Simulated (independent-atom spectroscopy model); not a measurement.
## Simulated characterisation of RbVF₃

Density 4.391 g/cm³ (from a cell in the Crystallography Open Database); formula mass 193 g/mol; mass fractions Rb 44.2 %, V 26.3 %, F 29.5 %.

**Electron-excited X-ray lines.** Calculated thin-foil intensities (RBEB ionisation, xraylib yields and rates) for an ideal detector. Only a fixed set of main lines is modelled (Kα, Kβ; from Sc Lℓ, Lη, Lα, Lβ1-4,6,15, Lγ1-3; from Gd Mα and Mβ, which are rough), and Siegbahn partners within 80 eV are merged at their weighted mean. Lines under 0.5 % are left out.

Conditions: 120 keV beam, spectrum up to 10 keV.

```csv
energy (keV),assignment,relative intensity
0.446,V Lℓ,5.6
0.454,V Lη,1.9
0.511,"V Lα1,2",22.5
0.518,V Lβ1,7.8
0.590,"V Lβ3,4",2.0
0.677,"F Kα1,2",100.0
1.482,Rb Lℓ,2.4
1.542,Rb Lη,0.89
1.694,"Rb Lα1,2",58.9
1.752,Rb Lβ1,25.2
1.823,"Rb Lβ3,4",3.5
4.950,"V Kα1,2",55.7
5.427,"V Kβ1,3",7.3
```

**Photoelectron survey.** Peak areas are calculated for a homogeneous solid (computed cross sections, dipole angular factors, TPP-2M paths, tabulated binding energies of the elements, no chemical shifts). The TPP-2M gap parameter is set to 0, which shortens the paths if the solid is an insulator. At this photon energy non-dipole terms are ignored and TPP-2M is extrapolated. Listed are full shells bound by more than 14 eV, with kinetic energy above 150 eV and area above 1 % of the strongest (a doublet is listed only if both partners pass the cuts on binding and kinetic energy, and then whole if its stronger partner passes 1 %); Auger lines and the 2s levels of N, O and F are left out, and shallow levels are bands in real solids.

Conditions: photon energy 5414.7 eV, 60° between source and analyser.

Peaks as binding energy (eV) (assignment, relative intensity): 15.3 (Rb 4p3/2, 1.9), 16.3 (Rb 4p1/2, 1.1), 30.5 (Rb 4s, 2.4), 37.2 (V 3p, 2.4), 66.3 (V 3s, 3.9), 112.0 (Rb 3d5/2, 2.7), 113.0 (Rb 3d3/2, 1.9), 239.1 (Rb 3p3/2, 18.0), 248.7 (Rb 3p1/2, 9.8), 326.7 (Rb 3s, 17.1), 512.1 (V 2p3/2, 12.0), 519.8 (V 2p1/2, 6.4), 626.7 (V 2s, 25.3), 685.4 (F 1s, 36.9), 1804.0 (Rb 2p3/2, 100.0), 1864.0 (Rb 2p1/2, 54.0), 2065.0 (Rb 2s, 70.7).

**Core-loss edges.** Simulated for a thin specimen: atoms × partial cross section (first Born approximation, Dirac-Hartree-Slater continuum), single scattering, no white lines or giant resonances. Listed are K, p, d and f edges from 35 to 3200 eV; where a pair is split by more than 0.35 of the window only the lower edge is given, and overlap of windows is ignored.

Conditions: 100 keV beam, collection semi-angle 20 mrad, window 100 eV.

```csv
edge (eV),assignment,relative intensity,cross section (b)
37,"V M2,3",100.0,102000
112,"Rb M4,5",97.7,99400
239,"Rb M2,3",9.3,9460
512,"V L2,3",7.4,7550
685,F K,3.5,1190
1804,Rb L3,0.21,215
```

**X-ray fluorescence.** Simulated primary fluorescence of a thick homogeneous sample (Sherman equation, xraylib cascade cross sections); no secondary enhancement or detector response. Only a fixed set of main lines is modelled (Kα, Kβ; from Sc Lℓ, Lη, Lα, Lβ1-4,6,15, Lγ1-3; from Gd Mα and Mβ, which are rough), and Siegbahn partners within 80 eV are merged at their weighted mean. Lines under 1 keV or 0.3 % are left out.

Conditions: 22.163 keV photons, incidence 30°, take-off 60° from the surface.

```tsv
energy (keV)	assignment	relative intensity	depth (μm)
4.950	V Kα1,2	1.9	7.7
13.375	Rb Kα1,2	100.0	29
14.958	Rb Kβ1,3	17.4	32
15.185	Rb Kβ2	2.0	33
```

The depth is the 1/e sampling depth of each line in this geometry.
